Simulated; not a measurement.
An input:

Input:
```yaml
crystal:
  lattice:
    - [3.1850926284, 0.0, 0.0]
    - [0.0, 3.1850926284, 0.0]
    - [0.0, 0.0, 3.1850926284]
  atoms:
    - { symbol: Zn, position: [0.5, 0.5, 0.5] }
    - { symbol: Au, position: [0.0, 0.0, 0.0] }
kpoints:
  mp_grid: { grid: [13, 13, 13] }
basis: { xc_grid: 2 }
hamiltonian:
  xc: pbe
  pseudopotentials: { kind: paw }
scf:
  occupations: { method: gaussian, width: 0.1 }
relax:
  f_tol: 0.01
  max_steps: 60
  cell: { stress_tol: 0.015 }
output: { eigenvalues: true }
```

Question: How many symmetry operations and irreducible k-points will the run report?

Answer: 48 operations, 84 of 2197 k-points.

Question: With a cutoff of 420 eV, how many plane waves at Γ?

Answer: 619.

It took about 9 core-seconds (a rough figure) on shared server cores.

Space group Pm-3m (CsCl type). Symmetry was held in the PBE relaxation. Spin–orbit coupling is left out wherever it is not named.

Potentials: the later of the program's two PAW sets.

The program is a plane-wave DFT code.
